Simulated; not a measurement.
LiCu2P2:
```cif
data_Cu4Li2P4
_chemical_formula_sum 'P4 Cu4 Li2'
_space_group_name_H-M_alt 'I4/mmm'
_space_group_IT_number 139
_space_group_name_Hall '-I 4 2'
_cell_length_a 3.89873
_cell_length_b 3.89873
_cell_length_c 9.52823
_cell_angle_alpha 90.000
_cell_angle_beta 90.000
_cell_angle_gamma 90.000
loop_
_atom_site_label
_atom_site_type_symbol
_atom_site_symmetry_multiplicity
_atom_site_Wyckoff_symbol
_atom_site_fract_x
_atom_site_fract_y
_atom_site_fract_z
_atom_site_occupancy
P1 P 4 e 0.00000 0.00000 0.38675 1
Cu1 Cu 4 d 0.00000 0.50000 0.25000 1
Li1 Li 2 a 0.00000 0.00000 0.00000 1
```
(The calculation used a cell of 5 atoms; values per cell refer to that cell.)

Relaxed at zero pressure with DFT-PBE with PAW potentials.

The volume is raised by 3 % and shape and atoms relax at that volume. What pressure results, and how do the axes share the change?

-2.5 GPa; a 1.2 %, b 1.2 %, c 0.5 %; the energy rises by 3 meV/atom.

Give the new structure.


Space group I4/mmm (No. 139); a = b = 3.946 Å, c = 9.580 Å, α = β = γ = 90.00°

| atom | site | symmetry | x | y | z |
|---|---|---|---|---|---|
| P | 4e | 4mm | 0.0000 | 0.0000 | 0.3863 |
| Cu | 4d | -4m2 | 0.0000 | 0.5000 | 0.2500 |
| Li | 2a | 4/mmm | 0.0000 | 0.0000 | 0.0000 |

The phase is kept; no other phase was compared at this pressure.

The workflow started from an entry of the Crystallography Open Database (COD). Its standing as an ambient phase is unchecked. Symmetry was held in the PBE relaxation; its stability against distortions is not shown here. No spin polarisation was allowed.

Potentials: the later of the program's two PAW sets.
